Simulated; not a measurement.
Task: Write an input for a single-point calculation of CmTe with PBE (scalar-relativistic), a cutoff of 420 eV (density cutoff 4 times that), a Γ-centred 6×6×6 mesh and Gaussian smearing of 0.05 eV, with collinear spin, starting moments 7.00, 0.00 μB on the atoms in order. Forces, stress and eigenvalues are wanted, and also Löwdin populations. The structure:
```
CELL_PARAMETERS angstrom
0.0000000000 3.5138915937 3.5138915937
3.5138915937 0.0000000000 3.5138915937
3.5138915937 3.5138915937 0.0000000000
ATOMIC_POSITIONS crystal
Cm 0.0000000000 0.0000000000 0.0000000000
Te 0.2500000000 0.2500000000 0.2500000000
```

Result: 
```yaml
crystal:
  lattice:
    - [0.0, 3.5138915937, 3.5138915937]
    - [3.5138915937, 0.0, 3.5138915937]
    - [3.5138915937, 3.5138915937, 0.0]
  atoms:
    - { symbol: Cm, position: [0.0, 0.0, 0.0], spin: 7.0 }
    - { symbol: Te, position: [0.25, 0.25, 0.25] }
basis:
  ecutwfc: 420
  ecutrho_ratio: 4
kpoints:
  mp_grid: { grid: [6, 6, 6] }
hamiltonian:
  xc: pbe
scf:
  occupations: { method: gaussian, width: 0.05 }
output:
  forces: true
  stress: true
  eigenvalues: true
  populations: true
magnetization:
  spin_polarized: true
```

Run as written, it has 34 valence electrons, 1687 plane waves at Γ, 24 symmetry operations and 16 irreducible k-points; it took 13 SCF iterations in all. 

This is a trial structure: such lanthanide and actinide compounds mostly take the rock-salt structure.

The PBE single point behind this (2 atoms in its input) took 25 s of wall time on 2 threads (processor not recorded). The program was a development build.
